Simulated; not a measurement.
BaF2 (fluorite, Fm-3m) at seven volumes, plane-wave PAW PBEsol, scaled uniformly. One row is withheld.

```
V (Å³/atom)  P (GPa)  gap on the k-mesh (eV)
-----------  -------  ----------------------
17.532          7.31                    7.21
18.110          4.43                    7.08
18.687          2.02                    6.95
19.265          0.00                    6.83
19.843         -1.70                    6.71
20.421         -3.13                    6.59
20.999             ?                       ?
```

Task: Fit the shown pressures and predict the withheld one.

Result: P = (3/2)B₀(x^(7/2) − x^(5/2))[1 + (3/4)(B′ − 4)(x − 1)] with x = (V₀/V)^(2/3). Least squares on the six rows gives V₀ = 19.264 Å³/atom, B₀ = 61.7 GPa, B′ = 4.83. At V = 20.999, x = 0.9441 and P = -4.32 GPa. The run itself gave -4.32 GPa.

Task: Do the same for the gap.

Result: A parabola in y = ln(V/V₀) gives E_g = 6.83 + (-4.1)y + (0)y² eV; at y = 0.0862 that is 6.48 eV. The run gave 6.47 eV.

The cell was relaxed with PBEsol under the symmetry of its start. Scalar-relativistic: spin–orbit coupling is off unless named, which matters more the heavier the elements.

Potentials: the later of the program's two PAW sets.
